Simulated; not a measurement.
Task: Each is relaxed and computed with PBEsol in a plane-wave PAW code. Which is the only one with a gap?
A. MgB2, MoSi2 or CaC2 type
B. YB2, P6/mmm (Y on 1a, B on 2d)
C. B13C2, R-3m (B on 3b, B on 18h, B on 18h, C on 6c)
D. B2O3, Cmc2_1 (B on 8b, O on 4a, O on 8b)

Result: D, B2O3, Cmc2_1 (B on 8b, O on 4a, O on 8b). B2O3: gap 8.41 eV (indirect); B13C2: metal (an ordered cell with an odd number of electrons; real boron carbide is disordered and semiconducting); MgB2: metal; YB2: metal. Constructed cells (a structure type filled with these elements, in neither database checked): MgB2, MoSi2 or CaC2 type. Not the usual ambient phase: MgB2, MoSi2 or CaC2 type; B2O3, Cmc2_1 (the high-pressure phase). Standing as an ambient phase not checked: B13C2, R-3m (B on 3b, B on 18h, B on 18h, C on 6c); YB2, P6/mmm (Y on 1a, B on 2d). Unstable at this level: MgB2, MoSi2 or CaC2 type. All cells were relaxed under the symmetry of their starts (and spin orders); stability against distortions was not tested throughout. Rows with no word on spin ran without spin polarisation. Scalar-relativistic: spin–orbit coupling is off unless named, which matters more the heavier the elements.

Potentials: the later of the program's two PAW sets.
